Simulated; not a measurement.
Is this HfS4 stable against decomposition?

Computed with DFT PBE, scalar-relativistic, plane waves, PAW. All cells share a 420 eV cutoff and Γ-centred k meshes spaced at most about 0.3 Å⁻¹ (about 0.25 or finer for metals, 2π included). No spin polarisation.

Formation energies are uncorrected and refer to the elements' standard structures at the same level.

These are static total energies at zero pressure. Weakly bound directions are ill-defined at this level, which has no dispersion term (HfS3 P2_1/m). These runs have no spin–orbit coupling, which can matter for Hf. The reference form of S is held partly by dispersion forces, which this level lacks.

The competitors are the elements and 4 reference phases of this chemical system (from databases or known types: Hf2S, HfS, HfS2, HfS3), relaxed at the same level; other known phases may be missing.

The candidate was reached from: GeF4 type (I-43m), changed on relaxing.

Space group Im-3m (No. 229). a = 5.967 Å, b = 5.967 Å, c = 5.967 Å, α = 90.00°, β = 90.00°, γ = 90.00°
```tsv
atom	site	symmetry	x	y	z
Hf	2a	m-3m	0.0000	0.0000	0.0000
S	8c	.-3m	0.2500	0.2500	0.2500
```

Question: Is it stable, and against what?

Answer: Not stable. Its formation energy is -0.217 eV/atom. The lowest competing mixture at this composition is this:

```
phase      space group             source  share of atoms  ΔE_f (eV/atom)
    S                -            element          0.2000         -0.0011
 HfS3  P2_1/m (No. 11)  Materials Project          0.8000          -1.192
```

The lowest database cell of S (-0.0011) lies slightly below the reference, hence the non-zero entry.

The mixture lies at -0.954 eV/atom, and the candidate lies 0.74 eV/atom above it. The candidate matches no cell in the subsets of the Crystallography Open Database and the Materials Project at hand. A phase this far over the hull is unlikely to be made.
